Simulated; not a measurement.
**Trial structures of CsHS**

CsHS was placed in 7 structures, taken from a database of computed structures, borrowed from other compounds or built from prototypes, and relaxed with PBEsol and then r2SCAN+rVV10 in a plane-wave code, symmetry kept. Energies are static, from a final single point; gaps are the least over its mesh and special points. Computed values for non-magnetic cells; some structures come from databases, others from prototypes and may be hypothetical.

```json
{"start": "NaBeAs type (No. 194)", "ends in": "P6_3/mmc", "volume (Å³/atom)": "21.01", "energy, r2SCAN+rVV10 (meV/atom)": "698", "gap, r2SCAN+rVV10 (eV)": "0.36", "shaken (PBEsol)": "falls 581 meV"}
{"start": "AlClO type (No. 59)", "ends in": "P4/nmm", "volume (Å³/atom)": "24.07", "energy, r2SCAN+rVV10 (meV/atom)": "1056", "gap, r2SCAN+rVV10 (eV)": "metal", "shaken (PBEsol)": "falls 727 meV"}
{"start": "LiBeP type (No. 129)", "ends in": "P4/nmm", "volume (Å³/atom)": "21.49", "energy, r2SCAN+rVV10 (meV/atom)": "882", "gap, r2SCAN+rVV10 (eV)": "metal", "shaken (PBEsol)": "falls 718 meV"}
{"start": "database cell I4/m (12 atoms)", "ends in": "I4/m", "volume (Å³/atom)": "25.16", "energy, r2SCAN+rVV10 (meV/atom)": "0", "gap, r2SCAN+rVV10 (eV)": "3.81", "shaken (PBEsol)": "returns (12 atoms)"}
{"start": "NaSnP type (No. 186)", "ends in": "P6_3mc", "volume (Å³/atom)": "22.81", "energy, r2SCAN+rVV10 (meV/atom)": "850", "gap, r2SCAN+rVV10 (eV)": "0.38", "shaken (PBEsol)": "falls 701 meV"}
{"start": "YOF type (No. 166)", "ends in": "R-3m", "volume (Å³/atom)": "27.46", "energy, r2SCAN+rVV10 (meV/atom)": "1131", "gap, r2SCAN+rVV10 (eV)": "metal", "shaken (PBEsol)": "falls 830 meV"}
{"start": "CaClF type (No. 129)", "ends in": "P4/nmm", "volume (Å³/atom)": "23.64", "energy, r2SCAN+rVV10 (meV/atom)": "1002", "gap, r2SCAN+rVV10 (eV)": "metal", "shaken (PBEsol)": "falls 289 meV"}
```
Energies count from the lowest cell; the last column tells what a randomly displaced small cell does when relaxed without symmetry, which tests only the distortions that fit it.

Of the symmetric cells the lowest is the one started from database cell I4/m (12 atoms), which ends in I4/m (No. 87), 698 meV an atom below the next (NaBeAs type (No. 194)). Other structures, not tried here, could lie lower.

The cells shaken are PBEsol's, whose volumes can differ from those tabled by ten per cent. The falls are PBEsol's, in meV an atom on the shaken cell's own mesh; a cell that falls isn't a minimum, and its place in the table may change once it distorts.

The cells in order of energy (the first three):
- database cell I4/m (12 atoms): I4/m, 25.16 Å³ an atom. Cs is surrounded by 4 H at 3.17 Å and 8 S at 3.64–3.70 Å; Cs is surrounded by 4 H at 3.20 Å and 8 S at 3.62–3.73 Å; H is surrounded by 1 S at 1.36 Å and 4 Cs at 3.17–3.20 Å; S is surrounded by 1 H at 1.36 Å and 8 Cs at 3.62–3.73 Å.
- NaBeAs type (No. 194): P6_3/mmc, 21.01 Å³ an atom. Cs is surrounded by 6 H at 3.40 Å and 6 S at 3.40 Å; H is surrounded by 3 S at 2.14 Å and 6 Cs at 3.40 Å; S is surrounded by 3 H at 2.14 Å and 6 Cs at 3.40 Å.
- NaSnP type (No. 186): P6_3mc, 22.81 Å³ an atom. Cs is surrounded by 4 S at 3.27 Å and 6 H at 3.28–3.90 Å; H is surrounded by 3 S at 2.14 Å and 6 Cs at 3.28–3.90 Å; S is surrounded by 3 H at 2.14 Å and 4 Cs at 3.27 Å.

The lowest symmetric cell:
```
Cs H S
1.0
    -4.07876    4.07876    4.53665
     4.07876   -4.07876    4.53665
     4.07876    4.07876   -4.53665
Cs H S
4 4 4
Direct
  0.25000 0.75000 0.50000
  0.26823 0.26823 0.00000
  0.73177 0.73177 0.00000
  0.75000 0.25000 0.50000
  0.08162 0.24056 0.32219
  0.24056 0.91838 0.15894
  0.75944 0.08162 0.84106
  0.91838 0.75944 0.67781
  0.24181 0.75211 0.99391
  0.24789 0.24181 0.48970
  0.75211 0.75819 0.51030
  0.75819 0.24789 0.00609
```

Spin-orbit coupling is left out.

Wall times with 6 to 12 atoms in the input: r2SCAN+rVV10 single point (7 runs), 7.7 to 34 s each on 2 threads, plus one NVIDIA H100 GPU for one of the runs; r2SCAN+rVV10 relaxation (7 runs), 20 to 75 s each on 2 threads, plus one NVIDIA H100 GPU for one of the runs; PBEsol relaxation (14 runs), 5.3 s to 18 min each on 2 threads, plus one NVIDIA H100 GPU for 2 of the runs. They ran on 2 threads of various AMD EPYC, Arm Neoverse and Intel Xeon processors, plus one NVIDIA H100 GPU for 4 of the runs. Launch command of the longest: `dft run input.yaml --threads 2 --pin off --max-ram 2211MiB --backend cpu --events-out ev --progress --plain --runs-dir out`. This isn't a like-for-like benchmark. The hosts were shared, so the times are rough. The program was a development build.
